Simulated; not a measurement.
## K3Sb2Au3: the gap from level to level

A database entry relaxed whole under r2SCAN at zero pressure (R-3m, No. 166):

```
K Sb Au
1.0
     3.12230    1.80266    7.22550
    -3.12230    1.80266    7.22550
     0.00000   -3.60532    7.22550
K Sb Au
3 2 3
Direct
  0.50000 0.50000 0.50000
  0.08009 0.08009 0.08009
  0.91991 0.91991 0.91991
  0.24177 0.24177 0.24177
  0.75823 0.75823 0.75823
  0.50000 0.50000 0.00000
  0.00000 0.50000 0.50000
  0.50000 0.00000 0.50000
```

Its volume is 30.50 Å³ an atom, +2.2 % against the entry's 29.83, a cell as deposited in COD (1996).

Single points on this cell with plane-wave PAW DFT (r2SCAN 500 eV, hybrids 420 eV; fermi-dirac occupations of width 0.020 eV; no moments): r2SCAN on a 6×6×6 Γ-centred mesh; r2SCAN with spin-orbit coupling on a 4×4×4 Γ-centred mesh; HSE06 on a 4×4×4 Γ-centred mesh; PBE0 on a 4×4×4 Γ-centred mesh.

Question: How do gap, pressure and charges move from level to level?

Answer: The runs give:

```csv
level,"gap (eV), or kind",pressure (GPa),Bader charge of K (e),Bader charge of Sb (e),Bader charge of Au (e)
r2SCAN,1.25,0.0,+0.79,-0.41,-0.51
r2SCAN with spin-orbit coupling,1.02,-0.3,+0.79,-0.40,-0.52
HSE06,1.47,0.5,+0.78,-0.43,-0.50
PBE0,2.06,0.5,+0.79,-0.44,-0.49
```

Under r2SCAN the gap is 1.25 eV, over mesh and band path. HSE06 moves it by +0.23 eV and PBE0 by +0.81 eV; PBE0 keeps its exact exchange at long range, which widens the gap over HSE06's by 0.59 eV on their common mesh. Spin-orbit coupling moves the r2SCAN gap by -0.23 eV, which the hybrid values lack.

Caveats: the relaxation kept the start's symmetry; HSE06 is read on its mesh and at the zone's corners, PBE0 on its mesh alone; hybrid pressures are good to a few tenths of a GPa; pressure is positive in compression.

Cost: 5 timed runs behind this (inputs of 8 atoms) took 3.5 to 21 min of wall time each (median 8.2 min), on 2 threads of Arm Neoverse N1. Launch command: `dft run input.yaml --threads 2 --pin off --max-ram 5632MiB --backend cpu --events-out ev --progress --plain --runs-dir out`. The hosts were shared, so the times are rough. The program was a development build.
